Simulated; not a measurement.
Simulated powder pattern, Cu Kα, λ = 1.54184 Å (kinematic, ideal powder, no thermal factors, no anomalous dispersion; the 30 strongest lines at most, above 1 %, up to 2θ = 90°):

| 2θ (°) | I/Imax (%) |
|---|---|
| 19.03 | 32 |
| 36.40 | 100 |
| 38.60 | 39 |
| 41.39 | 61 |
| 54.10 | 50 |
| 59.44 | 1.2 |
| 65.51 | 41 |
| 68.90 | 7.8 |
| 71.75 | 36 |
| 77.32 | 8.6 |
| 78.69 | 22 |
| 80.51 | 8.4 |
| 89.95 | 11 |

The pattern belongs to a structure relaxed with DFT-PBEsol with PAW potentials.

Q: Which of these materials gives this?
(A) AlBN2, P3m1 (B on 1b, N on 1b, Al on 1c, N on 1c)
(B) AlRu, CsCl type
(C) Zn3GaNO3, P3m1 (Pearson symbol hP8)
(D) BaN, zinc blende

A: A, AlBN2, P3m1 (B on 1b, N on 1b, Al on 1c, N on 1c)

Q: Give the lattice parameters.

A: a = 2.850 Å, c = 4.665 Å.

The start of the workflow was typed in or built on a structure type; neither database checked (COD, Materials Project) lists it. Its standing as an ambient phase is unchecked. The PBEsol relaxation kept the symmetry of its start; its stability against distortions is not shown here.

Potentials: the earlier of the program's two PAW sets. The files were generated under PBE; for other functionals the program regenerates the frozen cores, and for LDA and PBEsol the local potential too.
